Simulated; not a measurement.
Bi$_{2}$Pt:
```yaml
crystal:
  lattice:
    - [6.57850, 0.00000, 0.00000]
    - [-3.28925, 5.69715, 0.00000]
    - [0.00000, 0.00000, 6.13187]
  atoms:
    - { symbol: Bi, position: [0.00000, 0.00000, 0.34977] }
    - { symbol: Bi, position: [0.66667, 0.33333, 0.21641] }
    - { symbol: Bi, position: [0.33333, 0.66667, 0.21641] }
    - { symbol: Bi, position: [0.60722, 0.00000, 0.72576] }
    - { symbol: Bi, position: [0.00000, 0.60722, 0.72576] }
    - { symbol: Bi, position: [0.39278, 0.39278, 0.72576] }
    - { symbol: Pt, position: [0.25907, 0.00000, 0.99947] }
    - { symbol: Pt, position: [0.00000, 0.25907, 0.99947] }
    - { symbol: Pt, position: [0.74093, 0.74093, 0.99947] }
```

Relaxed with PBEsol. Special points in fractions of this cell's reciprocal vectors: Γ (0.000, 0.000, 0.000); M (0.500, 0.000, 0.000); K (0.333, 0.333, 0.000); A (0.000, 0.000, 0.500); L (0.500, 0.000, 0.500); H (0.333, 0.333, 0.500); H2 (0.333, 0.333, -0.500).

Question: List the band energies nearest the Fermi level at these points for PBEsol with spin–orbit coupling (plane waves, PAW).

Answer: In eV from the Fermi level; about four levels below and three above (degenerate sets whole), none deeper than 8.9 eV; points with the same levels are listed once.

```
k                    below                above
-  -----------------------  -------------------
Γ  -0.62 -0.62 -0.35 -0.35  0.26 0.26 0.49 0.49
M  -0.87 -0.87 -0.46 -0.46  0.11 0.11 0.39 0.39
K  -0.91 -0.75 -0.57 -0.57       0.54 0.62 0.62
A  -1.00 -1.00 -0.64 -0.64  1.97 1.97 2.23 2.23
L  -0.25 -0.25 -0.02 -0.02  0.63 0.63 0.77 0.77
H  -0.29 -0.29 -0.12 -0.12  0.13 0.60 1.09 1.09
```

Space group P31m. The workflow started from a Materials Project entry (that database holds measured and hypothetical structures alike); the Crystallography Open Database copy checked does not list it. COD files the formula under space group No. 205, so this cell is another polymorph or a model. Its standing as an ambient phase is unchecked. The PBEsol relaxation kept the symmetry of its start; of distortions, only those at the zone centre were tested. The run is not spin-polarised.

Potentials: the later of the program's two PAW sets.
